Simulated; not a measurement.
Consider the following.

Sb2Mo:
```yaml
crystal:
  lattice:
    - [1.68829, -6.39922, 0.00000]
    - [1.68829, 6.39922, 0.00000]
    - [0.00000, 0.00000, 5.89386]
  atoms:
    - { symbol: Mo, position: [0.90155, 0.09845, 0.49870] }
    - { symbol: Mo, position: [0.09845, 0.90155, 0.99870] }
    - { symbol: Sb, position: [0.56095, 0.43905, 0.36054] }
    - { symbol: Sb, position: [0.43905, 0.56095, 0.86054] }
    - { symbol: Sb, position: [0.29029, 0.70971, 0.21577] }
    - { symbol: Sb, position: [0.70971, 0.29029, 0.71577] }
```

This is the PBEsol-relaxed structure.

Task: All from DFT-PBEsol with PAW potentials, unless another level is named. Estimate the electronic character.

Result: metallic (no gap).

Task: Give the formation energy from the elements (no fitted shifts).

Result: 3.4 kJ/mol of atoms.

Task: Give the density of states at the Fermi level.

Result: 0.14 states/eV per atom (mean over ±0.08 eV).

Space group Cmc2_1. The start of the workflow was typed in or built on a structure type; neither database checked (COD, Materials Project) lists it. Whether it is the stable phase at ambient conditions was not checked. Symmetry was held in the PBEsol relaxation; whether a distortion lowers the energy is not shown. The run is not spin-polarised. The volume moved by -18 % from the start of the relaxation. The references are the lowest solids computed at this level, not always the standard phases. Scalar-relativistic: spin–orbit coupling is off unless named, which matters more the heavier the elements.

Potentials: the earlier of the program's two PAW sets. The files were generated under PBE; for other functionals the program regenerates the frozen cores, and for LDA and PBEsol the local potential too.
